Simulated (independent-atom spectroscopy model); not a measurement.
# X-ray reflectivity of AlN / MgO

Model calculation of the specular X-ray reflectivity by Parratt recursion with Névot-Croce roughness and Henke factors; no beam divergence or background; θ is the grazing angle of incidence, not 2θ. Photon energy 6930.3 eV; layers from the top.

```
layer  density (g/cm³)  thickness (nm)  roughness of its top (nm)
  AlN             3.19            2.41                       0.28
  MgO             3.58       substrate                        0.4
```

| θ (°) | log₁₀ R |
| --- | --- |
| 0.1 | 0.00 |
| 0.15 | -0.01 |
| 0.2 | -0.01 |
| 0.25 | -0.02 |
| 0.3 | -0.04 |
| 0.35 | -0.78 |
| 0.4 | -1.25 |
| 0.45 | -1.59 |
| 0.5 | -1.86 |
| 0.55 | -2.09 |
| 0.6 | -2.29 |
| 0.65 | -2.48 |
| 0.7 | -2.65 |
| 0.75 | -2.81 |
| 0.8 | -2.95 |
| 0.85 | -3.08 |
| 0.9 | -3.21 |
| 0.95 | -3.32 |
| 1 | -3.43 |
| 1.05 | -3.53 |
| 1.1 | -3.62 |
| 1.15 | -3.70 |
| 1.2 | -3.78 |
| 1.25 | -3.85 |
| 1.3 | -3.91 |
| 1.35 | -3.97 |
| 1.4 | -4.03 |
| 1.45 | -4.08 |
| 1.5 | -4.13 |
| 1.55 | -4.18 |
| 1.6 | -4.23 |
| 1.65 | -4.27 |
| 1.7 | -4.32 |
| 1.75 | -4.37 |
| 1.8 | -4.41 |
| 1.85 | -4.46 |
| 1.9 | -4.51 |
| 1.95 | -4.56 |
| 2 | -4.61 |
| 2.05 | -4.66 |

The reflectivity stays below one half from 0.35° on. Away from its ends the grid shows no minima deeper than 0.02 in log₁₀ R, and log₁₀ R is -4.7 at 2.05°.
